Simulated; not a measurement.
An input:

Input:
```yaml
crystal:
  lattice:
    - [4.6540308421, 0.0, 0.0]
    - [-2.327015421, 4.0305089392, 0.0]
    - [0.0, 0.0, 26.0]
  periodic: [true, true, false]
  atoms:
    - { symbol: Au, position: [0.3333333333, 0.6666666667, 0.5] }
    - { symbol: Au, position: [0.6666666667, 0.3333333333, 0.5] }
    - { symbol: Pt, position: [0.0, 0.0, 0.5] }
kpoints:
  mp_grid: { grid: [12, 12, 1] }
hamiltonian:
  xc: r2scan
  dispersion: d4
  pseudopotentials: { kind: paw }
scf:
  occupations: { method: gaussian, width: 0.1 }
relax:
  f_tol: 0.02
  max_steps: 150
  cell: {}
output:
  eigenvalues: true
```

Task: How many symmetry operations and irreducible k-points will the run report?

Result: 24 operations, 19 of 144 k-points.

Task: With a cutoff of 500 eV, how many plane waves at Γ?

Result: 12473.

It took about 6 core-minutes (a rough figure) on shared server cores.

Space group P6/mmm. The layer was typed in or built on a layer type; whether it exists free-standing was not checked. It is flat by the symmetry kept. The r²SCAN+D4 relaxation kept the symmetry of its start; its stability against distortions is not shown here. The run is not spin-polarised. The pairwise dispersion correction was not fitted to metals. Spin–orbit coupling is left out wherever it is not named.

Potentials: the later of the program's two PAW sets.

The program is a plane-wave DFT code.
